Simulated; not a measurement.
# Calculated with an electronic-structure code: Cs2S3, settings compared

The input file (plane waves):

```yaml
crystal:
  lattice:
    - [3.828762, 5.291841, 0.0]
    - [3.828762, -5.291841, 0.0]
    - [0.0, 0.0, -7.775468]
  atoms:
    - { symbol: Cs, position: [0.0982, 0.9018, 0.0481] }
    - { symbol: Cs, position: [0.9018, 0.0982, 0.5481] }
    - { symbol: S, position: [0.7883, 0.2117, 0.0] }
    - { symbol: S, position: [0.2117, 0.7883, 0.5] }
    - { symbol: S, position: [0.0736, 0.4014, 0.1727] }
    - { symbol: S, position: [0.9264, 0.5986, 0.6727] }
    - { symbol: S, position: [0.5986, 0.9264, 0.1727] }
    - { symbol: S, position: [0.4014, 0.0736, 0.6727] }
    - { symbol: Cs, position: [0.5777, 0.4223, 0.3295] }
    - { symbol: Cs, position: [0.4223, 0.5777, 0.8295] }
  symmetry: { tolerance: 0.0003 }
kpoints:
  mp_grid: { grid: [3, 3, 3], shift: [0, 0, 0] }
magnetization:
  spin_polarized: false
scf:
  occupations: { method: gaussian, width: 0.2063 }
hamiltonian:
  pseudopotentials: { kind: paw }
  xc: r2scan
basis:
  ecutwfc: 500
output:
  forces: true
  stress: true
  eigenvalues: true
```

The command:

```bash
dft run input.yaml --threads 1 --pin off --max-ram 2560MiB --backend cpu --events-out ev --progress --plain --runs-dir out
```

Origin of the cell: a known structure type with other elements, at an estimated volume, so it need not be a known compound.

Output of this run (shortened):

```
SCF iter   1: F=—  HF=-28187.019609 eV  Δρ=4.55e-3  dr2=5.86e-2  dr2_τ=4.52e-2
SCF iter   2: F=—  HF=-28187.107858 eV  Δρ=2.36e-3  dr2=1.28e-2  dr2_τ=5.85e-4  defer=42
SCF iter   3: F=—  HF=-28187.105707 eV  Δρ=4.88e-4  dr2=8.70e-4  dr2_τ=1.20e-4  defer=10
SCF iter   4: F=—  HF=-28187.105674 eV  Δρ=1.39e-4  dr2=7.41e-5  dr2_τ=8.62e-6  defer=10
SCF iter   5: F=—  HF=-28187.105780 eV  Δρ=3.83e-5  dr2=5.48e-6  dr2_τ=1.67e-7  defer=10
SCF iter   6: F=—  HF=-28187.105784 eV  Δρ=6.57e-6  dr2=2.07e-7  dr2_τ=7.87e-9  defer=10
SCF iter   7: F=-28187.105784 eV  HF=-28187.105784 eV  Δρ=1.33e-6  dr2=1.22e-8  dr2_τ=4.57e-10
SCF 1 converged in 7 iterations: F = -28187.105784 eV  dr2 = 1.22e-8
SCF converged after 7 iterations
Free energy (F): -28187.105784 eV
Harris-Foulkes:  -28187.105784 eV  (|F-HF|=1.57e-9)
Internal energy: -28187.105767 eV  (E = F + TS)
E sigma→0 (E₀):  -28187.105775 eV
Entropy (-TS):   -0.000018 eV (-0.002 meV/atom)
Fermi energy:    5.286969 eV
--- Per-component energies (eV) ---
  E_band       = -211.585239
  E_kinetic    = 1204.781039
  E_local      = -1577.157661  (includes V_loc(G=0)·N_el)
  E_nonlocal   = 287.714728
  E_hartree    = 523.107579
  E_xc         = -1200.411367
  E_vxc        = -1117.948777  (∫ρ·V_xc dr)
  E_paw        = -24029.171949  (= ΣΔE_a)
  E_vpaw       = -108.639526  (= ΣTr[D̂ρ^β])
  E_aug_tail   = 0.000005  (compensation charges beyond the density's cutoff)
  E_vtau       = 53.448375  (kinetic-family band-sum trace: ∫τ·v_τ [+ j·A + Jᵃ·Aᵃ] dr)
  E_ewald      = -3395.509058
  E_core_change = -0.459084  (= ΣΔE_core)
  E_smearing   = -0.000018  (= −TS)
  Σ components = -28187.105784   (vs F -28187.105784, Δ=0.00e0)
--- Forces (eV/Å), atoms counted from 1 ---
  atom   1  Cs     0.000000    -0.004095     0.025389
[… 4 lines left out …]
  atom   6  S      1.612865     0.434418     1.097329
  atom   7  S      1.612865    -0.434418     1.097329
  atom   8  S     -1.612865     0.434418     1.097329
  atom   9  Cs     0.000000    -0.184276     0.027405
  atom  10  Cs     0.000000     0.184276     0.027405
  max |Σ_I F_I| component: 1.04e-4 eV/Å
--- Stress (GPa, compression-positive) ---
       -3.837910      -0.000000       0.000000
       -0.000000       3.296471       0.000000
        0.000000       0.000000      -0.982672
  P = ⅓ Tr σ = -0.5080 GPa (-5.080 kbar)
```

The same input was run again with these changes:

1. `scf.occupations.width` 0.2063 → 0.3
2. `scf.mixing.algorithm` default → anderson; `scf.mixing.beta` default → 0.05; `scf.mixing.ndim` default → 4
3. `scf.mixing.algorithm` default → msr1; `scf.mixing.beta` default → 0.05; `scf.occupations.method` gaussian → fermi_dirac; `scf.occupations.width` 0.2063 → 0.01
4. `total_charge` default → 1; `crystal.symmetry` { tolerance: 0.0003 } → { detect: false }

| run | end | SCF iterations | P (GPa) | max force component (eV/Å) | moment (μB) | ΔE(σ→0) (meV/atom) |
| --- | --- | --- | --- | --- | --- | --- |
| base | converged | 7 | -0.51 | 2.247 | – | 0 |
| 1 | converged | 7 | -0.51 | 2.247 | – | 0.08 |
| 2 | converged | 18 | -0.51 | 2.247 | – | 0.00 |
| 3 | converged | 9 | -0.51 | 2.247 | – | 0.00 |
| 4 | converged | 10 | – | 2.839 | – | – |

Energies are compared only where functional, datasets, charge and starting cell are the same.

Caveats of the base run: wide smearing.

Run 4: charged cell with a uniform background, whose pressure depends on convention; no moments, though an odd count or open d shells may carry them; the k mesh is coarse if the cell is a metal.

The base run took 16 s on 1 thread of Intel(R) Xeon(R) 6975P-C (Granite Rapids), on a shared host, peak memory 1 GiB, from the program's own first density.
